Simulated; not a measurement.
Monolayer FSi (capped honeycomb (chair)-type, P-3m1 in the vacuum cell, 4 atoms) under equal strain ε along x and y, atoms relaxed, the unnamed program at the PBE level (PAW). The chair layer is buckled, and its buckling height relaxes at each strain. Strained cells keep the 4-atom repeat and the symmetry, so rippling over several cells is not allowed; words on stability below refer to the unstrained layer.

```json
[
 {"ε (%)": "-4", "tension xx (N/m)": "-2.94", "gap on the k-mesh (eV)": "0.39"},
 {"ε (%)": "-2", "tension xx (N/m)": "-1.36", "gap on the k-mesh (eV)": "0.57"},
 {"ε (%)": "0", "tension xx (N/m)": "0.00", "gap on the k-mesh (eV)": "0.68"},
 {"ε (%)": "2", "tension xx (N/m)": "1.14", "gap on the k-mesh (eV)": "0.73"},
 {"ε (%)": "4", "tension xx (N/m)": "?", "gap on the k-mesh (eV)": "?"}
]
```

Question: Fit the shown tensions and predict the withheld one.

Answer: A parabola gives σ = 0.00 + 62.5ε + (-275)ε² N/m, whose slope estimates C11 + C12. At ε = 0.04 that is 2.06 N/m. The run itself gave 2.07 N/m.

Question: Do the same for the gap, with a straight line.

Answer: E_g = 0.65 + (5.65)ε eV gives 0.88 eV. The run gave 0.71 eV, so a line does not hold over the range.

The layer was typed in or built on a layer type; whether it exists free-standing was not checked. The PBE relaxation kept the symmetry of its start; its stability against distortions is not shown here.

Potentials: the earlier of the program's two PAW sets.
